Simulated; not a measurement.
A starting guess for HfO₂:

```yaml
crystal:
  lattice:
    - [0.00000, 2.52836, 2.52836]
    - [2.52836, 0.00000, 2.52836]
    - [2.52836, 2.52836, 0.00000]
  atoms:
    - { symbol: Hf, position: [0.00000, 0.00000, 0.00000] }
    - { symbol: O, position: [0.25000, 0.25000, 0.25000] }
    - { symbol: O, position: [0.75000, 0.75000, 0.75000] }
```

**Question.** What pressure does the unnamed program at the PBE level (PAW) find here?

**Answer.** 6.2 GPa.

**Question.** Cell and atoms are relaxed under the start's symmetry. What changes?

**Answer.** The volume grows by 2.4 % and the energy changes by -5 meV/atom; space group Fm-3m. Structure at the end of this relaxation, on an 8×8×8 k-mesh:
```yaml
crystal:
  lattice:
    - [0.00000, 2.54876, 2.54876]
    - [2.54876, 0.00000, 2.54876]
    - [2.54876, 2.54876, 0.00000]
  atoms:
    - { symbol: Hf, position: [0.00000, 0.00000, 0.00000] }
    - { symbol: O, position: [0.25000, 0.25000, 0.25000] }
    - { symbol: O, position: [0.75000, 0.75000, 0.75000] }
```

This is a known high-temperature phase of the composition, computed here at zero pressure and temperature. The cell was relaxed with PBE under the symmetry of its start; whether a distortion lowers the energy is not shown. No spin polarisation was allowed. Scalar-relativistic: spin–orbit coupling is off unless named, which matters more the heavier the elements.

Potentials: the later of the program's two PAW sets.
